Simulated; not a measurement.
A starting guess for LuPd₃:

```xyz
4
Lattice="4.0290 0.0000 0.0000 0.0000 4.0290 0.0000 0.0000 0.0000 4.0290" Properties=species:S:1:pos:R:3 pbc="T T T"
Lu     0.0000     0.0000     0.0000
Pd     0.0000     2.0145     2.0145
Pd     2.0145     0.0000     2.0145
Pd     2.0145     2.0145     0.0000
```

Q: What pressure does the unnamed program at the PBEsol level (PAW) find here?

A: -1.3 GPa.

Q: Cell and atoms are relaxed under the start's symmetry. What changes?

A: The volume shrinks by 0.8 % and the energy changes by -1 meV/atom; space group Pm-3m. Structure at the end of this first relaxation, on a coarse k-mesh:
```xyz
4
Lattice="4.0178 0.0000 0.0000 0.0000 4.0178 0.0000 0.0000 0.0000 4.0178" Properties=species:S:1:pos:R:3 pbc="T T T"
Lu     0.0000     0.0000     0.0000
Pd     0.0000     2.0089     2.0089
Pd     2.0089     0.0000     2.0089
Pd     2.0089     2.0089     0.0000
```

The workflow started from an entry of the Crystallography Open Database (COD). Its standing as an ambient phase is unchecked. The PBEsol relaxation kept the symmetry of its start; whether a distortion lowers the energy is not shown. The run is not spin-polarised. Spin–orbit coupling is left out wherever it is not named.

Potentials: the later of the program's two PAW sets.
